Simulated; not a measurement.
MgS:
Space group F-43m (No. 216); a = b = c = 5.697 Å, α = β = γ = 90.00°

```csv
atom,site,symmetry,x,y,z
S,4c,-43m,0.2500,0.2500,0.2500
Mg,4a,-43m,0.0000,0.0000,0.0000
```
(The calculation used a cell of 2 atoms; values per cell refer to that cell.)

Relaxed with PBE.

Task: Decompose the optical modes at the zone centre into irreducible representations, and say which are infrared and Raman allowed.

Result: Point group -43m: Γ_opt = T2. Infrared: T2. Raman: T2.

Task: Assign frequencies (DFPT, PBE in a plane-wave PAW code; without the LO–TO term).

Result: T2 323 cm⁻¹.

The cell is a constructed one: a structure type filled with these elements; the Crystallography Open Database copy checked does not list it. COD files the formula under space group No. 225, so this cell is another polymorph or a model. Its standing as an ambient phase is unchecked. Symmetry was held in the PBE relaxation; phonons on a q-mesh show no instability.

Potentials: the later of the program's two PAW sets.
